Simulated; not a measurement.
Re (hcp (Mg type), space group No. 194) at seven volumes, DFT-LDA with PAW potentials, shape and atoms relaxed at each. One row is withheld.

```json
[
 {"V (Å³/atom)": "13.044", "P (GPa)": "46.89"},
 {"V (Å³/atom)": "13.474", "P (GPa)": "?"},
 {"V (Å³/atom)": "13.904", "P (GPa)": "13.19"},
 {"V (Å³/atom)": "14.334", "P (GPa)": "0.01"},
 {"V (Å³/atom)": "14.764", "P (GPa)": "-11.21"},
 {"V (Å³/atom)": "15.195", "P (GPa)": "-20.73"},
 {"V (Å³/atom)": "15.625", "P (GPa)": "-28.81"}
]
```

Fit the shown pressures and predict the withheld one.

P = (3/2)B₀(x^(7/2) − x^(5/2))[1 + (3/4)(B′ − 4)(x − 1)] with x = (V₀/V)^(2/3). Least squares on the six rows gives V₀ = 14.334 Å³/atom, B₀ = 404 GPa, B′ = 4.39. At V = 13.474, x = 1.0421 and P = 28.64 GPa. The run itself gave 28.69 GPa.

Space group P6_3/mmc (hcp (Mg type)). Symmetry was held in the LDA relaxation; of distortions, only those at the zone centre were tested. The run is not spin-polarised. Scalar-relativistic: spin–orbit coupling is off unless named, which matters more the heavier the elements.

Potentials: the earlier of the program's two PAW sets. The files were generated under PBE; for other functionals the program regenerates the frozen cores, and for LDA and PBEsol the local potential too.
